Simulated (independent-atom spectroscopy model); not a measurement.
**X-ray reflectivity of HfN / Cu / Cr / GaN**

Calculated: specular X-ray reflectivity by Parratt recursion with Névot-Croce roughness and Henke factors; no beam divergence or background; θ is the grazing angle of incidence, not 2θ. Photon energy 8047.8 eV; layers from the top.

```
layer  density (g/cm³)  thickness (nm)  roughness of its top (nm)
  HfN            12.15            9.29                       0.43
   Cu             7.84             7.5                       0.69
   Cr             7.02            2.77                        0.7
  GaN             6.15       substrate                       0.16
```

```tsv
θ (°)	log₁₀ R
0.1	-0.01
0.15	-0.02
0.2	-0.03
0.25	-0.04
0.3	-0.06
0.35	-0.09
0.4	-0.20
0.45	-0.48
0.5	-0.71
0.55	-1.02
0.6	-1.64
0.65	-2.05
0.7	-1.88
0.75	-1.97
0.8	-2.13
0.85	-2.16
0.9	-2.23
0.95	-2.48
1	-2.90
1.05	-3.05
1.1	-2.95
1.15	-2.99
1.2	-3.10
1.25	-3.09
1.3	-3.09
1.35	-3.24
1.4	-3.56
1.45	-3.77
1.5	-3.68
1.55	-3.71
1.6	-3.90
1.65	-3.98
1.7	-3.84
1.75	-3.82
1.8	-4.02
1.85	-4.40
1.9	-4.45
1.95	-4.29
2	-4.35
2.05	-4.66
2.1	-4.78
2.15	-4.55
2.2	-4.50
2.25	-4.73
2.3	-5.16
2.35	-5.09
2.4	-4.89
2.45	-4.99
2.5	-5.40
2.55	-5.54
```

The reflectivity stays below one half from 0.45° on. Away from its ends the grid shows 7 minima deeper than 0.02 in log₁₀ R, and log₁₀ R is -5.5 at 2.55°.
